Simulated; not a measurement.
A starting guess for Cu:

```xyz
1
Lattice="0.0000 1.8075 1.8075 1.8075 0.0000 1.8075 1.8075 1.8075 0.0000" Properties=species:S:1:pos:R:3 pbc="T T T"
Cu     0.0000     0.0000     0.0000
```

**Question.** What pressure does DFT-PBE+D3(BJ) with PAW potentials find here?

**Answer.** -6.5 GPa.

**Question.** Cell and atoms are relaxed under the start's symmetry. What changes?

**Answer.** The volume shrinks by 4.2 % and the energy changes by -10 meV/atom; space group Fm-3m. Structure at the end of this first relaxation, on a 16×16×16 k-mesh:
```xyz
1
Lattice="0.0000 1.7815 1.7815 1.7815 0.0000 1.7815 1.7815 1.7815 0.0000" Properties=species:S:1:pos:R:3 pbc="T T T"
Cu     0.0000     0.0000     0.0000
```

The PBE+D3(BJ) relaxation kept the symmetry of its start. The run is not spin-polarised. The pairwise dispersion correction was not fitted to metals.

Potentials: the earlier of the program's two PAW sets.
